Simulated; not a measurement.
**Formation energy of PaAg₃, relaxed from a TiAl3-type start to space group Fm-3m (read at 0.02 Å)**

Method: PBEsol, scalar-relativistic; collinear spin; PAW, 420 eV, Γ-centred 10×10×10 mesh, 0.05 eV Gaussian smearing. The datasets are the program's generated set soft_2.

This is a trial structure made by placing the elements on a prototype's sites, so it needn't be the stable form.

Symmetry: I4/mmm, No. 139, tetragonal system. Conventional cell: a = 4.823 Å, b = 4.823 Å, c = 6.845 Å, α = 90.00°, β = 90.00°, γ = 90.00°. Pa (site symmetry 4/mmm) is surrounded by 8 Ag at 2.96 Å. Around Ag (site symmetry 4/mmm) lie 8 Ag at 2.96 Å. Ag (site symmetry -4m2) is surrounded by 4 Ag at 2.96 Å and 4 Pa at 2.96 Å. (Neighbours are counted to 15 % beyond the shortest distance.)

The elements were computed in their standard states with the same datasets, cutoff and functional (metals past bismuth relaxed, though not below 94.5 % of their measured volumes, the rest of the way estimated from pressure and bulk modulus). Absolute energies hang on the potentials; compare differences alone.

Energy of the relaxed cell (4 atoms, smearing extrapolated to zero): -36032.717 eV. Elements, in eV/atom: Pa -13466.883, Ag -7522.250.

Task: What is the formation energy?

Result: [-36032.717 − (1 × -13466.883 + 3 × -7522.250)] / 4 = 0.23 eV/atom, or 22 kJ per mole of atoms.

The value is for 0 K, without zero-point energy. A positive value means that this structure is unstable even against the elements at this level.

No spin–orbit coupling, a notable omission for heavy elements. The run wasn't fully tested for a lower electronic state. The starting moments died out; a magnetic state reached from other starts isn't excluded.

Time and hardware: the run behind this (4 atoms in its input, 2 SCF iterations) took 45 s on 4 threads (processor not recorded). The program was a development build.
